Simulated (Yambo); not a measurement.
Yambo run on a free-standing GaSe monolayer (symmetry P-6m2, slab cell 18.5 Å high). The wavefunctions are norm-conserving PBE (stringent potentials; Quantum ESPRESSO, 114 Ry, no spin-orbit coupling) ones on a 6×6×1 mesh (45 occupied bands); a = b = 3.7495 Å, c = 18.5000 Å, α = β = 90.00°, γ = 120.00°.

Yambo input:

```
rim_cut
HF_and_locXC
RandQpts= 1000000
RandGvec= 2 Ry
CUTGeo= "slab z"
EXXRLvcs= 114 Ry
VXCRLvcs= 456 Ry
% QPkrange
 1 | 1 | 45 | 46 |
 2 | 2 | 45 | 46 |
 4 | 4 | 45 | 46 |
 7 | 7 | 45 | 46 |
%
```

k points by index: 1 = Γ, 2 = (0, 0.167), 4 = M, 7 = K.

Resulting energies as the program prints them:

```
#    K-point    Band    Eo [eV]    Ehf [eV]    Vxc [eV]    Vnlxc [eV]
#
    1    45    -0.089119    -2.195699    -12.84781    -14.95439
    1    46    2.139534    5.846599    -13.11899    -9.411928
    2    45    0.000000    -2.092828    -13.19718    -15.29001
    2    46    3.217822    7.290100    -13.81329    -9.741008
    4    45    -1.307071    -3.740507    -12.46726    -14.90070
    4    46    2.353416    6.191238    -12.71669    -8.878865
    7    45    -1.402107    -4.367757    -13.54632    -16.51197
    7    46    2.605070    6.169871    -10.12245    -6.557654
```
Exchange alone, without screening.

Geometry relaxed with PBEsol.
